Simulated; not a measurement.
NbO:
```
NbO
1.0
    4.19103     0.00000     0.00000
    0.00000     4.19103     0.00000
    0.00000     0.00000     4.19103
Nb O
3 3
Direct
  0.00000   0.50000   0.50000
  0.50000   0.00000   0.50000
  0.50000   0.50000   0.00000
  0.50000   0.00000   0.00000
  0.00000   0.50000   0.00000
  0.00000   0.00000   0.50000
```

Relaxed with PBEsol. Special points in fractions of this cell's reciprocal vectors: Γ (0.000, 0.000, 0.000); X (0.000, 0.500, 0.000); M (0.500, 0.500, 0.000); R (0.500, 0.500, 0.500).

### Question
List the band energies nearest the Fermi level at these points for PBEsol (plane waves, PAW).

### Answer
In eV from the Fermi level; about four levels below and three above (degenerate sets whole), none deeper than 8.9 eV; points with the same levels are listed once.

```csv
k,below,above
Γ,-4.83 -4.83 -4.83 -3.68 -3.68 -3.68,0.24 0.24 0.24
X,-3.18 -0.95 -0.95 -0.75,0.24 0.24 0.44
M,-2.26 -2.07 -1.49 -1.49,0.90 0.90 1.01
R,-4.81 -4.81 -2.42 -2.42 -2.42,0.94 2.05 2.43 2.43
```

Space group Pm-3m. The workflow started from an entry of the Crystallography Open Database (COD), which files this formula under 3 space groups. Its standing as an ambient phase is unchecked. Symmetry was held in the PBEsol relaxation; of distortions, only those at the zone centre were tested. The run is not spin-polarised. With an odd number of electrons in the cell and no spin polarisation, the count alone makes it a metal. Scalar-relativistic: spin–orbit coupling is off unless named, which matters more the heavier the elements.

Potentials: the later of the program's two PAW sets.
